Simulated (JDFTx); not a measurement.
```json
{
 "surface": "RhBi(1 0 -1 0), Rh outermost, slab composition Rh4Bi2",
 "bulk": "RhBi, P6_3/mmc, lattice of mp-1064554 (not re-optimised)",
 "slab": "6 atoms in 4 planes, 1x1, 3.4 Å between the outermost planes",
 "in-plane cell": "4.134 × 5.687 Å, 23.51 Å²",
 "cell_height": "19.6 Å",
 "sampling": "6×4×1 k mesh, Fermi smearing 0.01 Ha, no spin polarisation"
}
```

Whether this polymorph is the ambient one wasn't checked.

Profiles through the double layer of this slab, charged, in linear PCM (GLSSA13), water, 1 M NaF; PBE, GBRV ultrasoft potentials, plane waves to 20/100 Ha, a modified build of JDFTx. z is the height above the outermost atoms, φ the plane-averaged electrostatic potential energy of an electron (zero in the bulk liquid), ρ_b the bound charge of solvent and ions, s the cavity shape function (0 in the solid, 1 in the liquid).

| z (Å) | n (e/Å³) | s | φ (eV) | ρ_b (10⁻³ e/Å³) |
|---|---|---|---|---|
| 0.87 | 0.1647 | 0.00 | -1.474 | 0.18 |
| 1.34 | 0.0419 | 0.00 | -0.284 | 2.14 |
| 1.81 | 0.0133 | 0.02 | 0.064 | 5.30 |
| 2.27 | 0.0045 | 0.23 | 0.059 | 4.73 |
| 2.74 | 0.0016 | 0.77 | 0.046 | 1.95 |
| 3.21 | 0.0006 | 0.99 | 0.039 | 0.67 |
| 3.67 | 0.0002 | 1.00 | 0.034 | 0.25 |
| 4.14 | 0.0001 | 1.00 | 0.029 | 0.10 |
| 4.61 | 0.0000 | 1.00 | 0.025 | 0.05 |
| 5.07 | 0.0000 | 1.00 | 0.021 | 0.02 |
| 5.54 | 0.0000 | 1.00 | 0.018 | 0.02 |
| 6.01 | 0.0000 | 1.00 | 0.016 | 0.01 |
| 6.47 | 0.0000 | 1.00 | 0.014 | 0.01 |
| 6.94 | 0.0000 | 1.00 | 0.012 | 0.01 |
| 7.41 | 0.0000 | 1.00 | 0.010 | 0.01 |
| 7.87 | 0.0000 | 1.00 | 0.009 | 0.01 |

Task: Is the electrode positively or negatively charged, and roughly by how much?

Result: Negatively: σ = -11.6 μC/cm² per face. The liquid's bound charge is of the opposite sign overall, and far from the surface φ decays with the screening length (3.0 Å).
